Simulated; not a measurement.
KTl₂CrF₆:
```
CELL_PARAMETERS angstrom
      0.00000     4.39980     4.39980
      4.39980     0.00000     4.39980
      4.39980     4.39980     0.00000
ATOMIC_POSITIONS crystal
  K  0.50000 0.50000 0.50000
  Cr 0.00000 0.00000 0.00000
  Tl 0.25000 0.25000 0.25000
  Tl 0.75000 0.75000 0.75000
  F  0.78317 0.21683 0.21683
  F  0.21683 0.78317 0.78317
  F  0.21683 0.78317 0.21683
  F  0.78317 0.21683 0.78317
  F  0.21683 0.21683 0.78317
  F  0.78317 0.78317 0.21683
```
The run is spin-polarised.

Relaxed with r²SCAN. The run started spin-polarised and ended ferromagnetic.

Give charges and volumes of the independent atoms from Bader basins, r²SCAN in a plane-wave PAW code.



```csv
atom,Bader charge (e),Bader volume (Å³)
K1,+0.88,16.7
Cr2,+2.03,7.3
Tl3,+0.89,29.6
F5,-0.78,14.5
```

Space group Fm-3m. The first step of the workflow began from a Materials Project structure, measured or hypothetical; the Crystallography Open Database copy checked does not list it. Whether it is the stable phase at ambient conditions was not checked. Symmetry was held in the r²SCAN relaxation; its stability against distortions is not shown here. Magnetic state: ferromagnetic, chosen from 3 collinear starts compared on coarse meshes (ties went to the first, and starts can fall back to one state), not a proven ground state. Other orbital occupations within this spin state were not tried. No Hubbard U is applied. Spin–orbit coupling is left out wherever it is not named.

Potentials: the later of the program's two PAW sets.
